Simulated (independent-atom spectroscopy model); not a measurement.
**Angle-resolved photoemission from 1.4 nm W on GaN**

Model calculation of the angle-resolved photoelectron peak ratio of a uniform film on a substrate, with effective attenuation lengths from TPP-2M inelastic mean free paths (nominal band gaps) corrected for elastic scattering by the single-scattering albedo, Dirac-Hartree-Slater cross sections, magic-angle geometry in the dipole approximation. Angles are from the surface normal. Film W (17.01 g/cm³) on GaN (6.15 g/cm³), photon energy 1486.7 eV, peaks W 4d5/2 (film) and Ga 2p3/2 (substrate).

Attenuation lengths: 1.37 nm for the film peak in the film, 0.630 nm for the substrate peak in the film and 0.707 nm in the substrate.

The ratio is R = R∞·[1 − exp(−d/(L_f cos θ))]/exp(−d/(L_s cos θ)), with L_f and L_s the first two lengths and R∞ = 1.106 the ratio of the bulk signals, which holds the third.

```tsv
emission angle (°)	film/substrate ratio
0	6.53
10	6.82
20	7.80
30	9.97
40	14.8
45	19.6
50	28.0
55	44.3
```
